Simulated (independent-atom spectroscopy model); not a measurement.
## Electron backscattering and penetration of Co₂CuS₄

Material: Co₂CuS₄, density 4.853 g/cm³ (from a cell in the Crystallography Open Database). Monte Carlo simulation with 6000 electron tracks, free-atom Dirac elastic cross sections and the Joy-Luo stopping power; no straggling, secondaries or channelling.

Beam tilt 70° from the normal.

| beam (keV) | backscatter coefficient | mean exit energy / beam energy | depth holding 99 % of tracks (nm) | median deposition depth (nm) | radius holding 90 % of exits (nm) |
| --- | --- | --- | --- | --- | --- |
| 2 | 0.53 | 0.75 | 37 | 8.1 | 26 |
| 3 | 0.54 | 0.77 | 69 | 16 | 47 |
| 10 | 0.55 | 0.80 | 490 | 120 | 320 |

Run: 0.39 s of CPU time on 1 thread of Intel(R) Xeon(R) Processor @ 2.60GHz (shared host), peak memory 0.87 GiB.
